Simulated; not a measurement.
AlGaN2:
```
AlGaN2
1.0
    3.13853     0.00000     0.00000
    0.00000     3.13853     0.00000
    0.00000     0.00000     4.42236
Al Ga N
1 1 2
Cartesian
  1.56926   1.56926   2.21118
  0.00000   0.00000   0.00000
  1.56926   0.00000   3.26849
  0.00000   1.56926   1.15387
```

Relaxed with r²SCAN.

Give charges and volumes of the independent atoms from Bader basins, r²SCAN in a plane-wave PAW code.



| atom | Bader charge (e) | Bader volume (Å³) |
|---|---|---|
| Al1 | +2.48 | 3.8 |
| Ga2 | +1.63 | 9.2 |
| N3 | -2.05 | 15.3 |

Space group P-4m2. The workflow started from a Materials Project entry (that database holds measured and hypothetical structures alike); the Crystallography Open Database copy checked does not list it. With Al and Ga taken as one species the cell has the higher symmetry F-43m, so it may be an ordered model of a mixed-site phase. Its standing as an ambient phase is unchecked. The cell was relaxed with r²SCAN under the symmetry of its start; of distortions, only those at the zone centre were tested.

Potentials: the later of the program's two PAW sets.
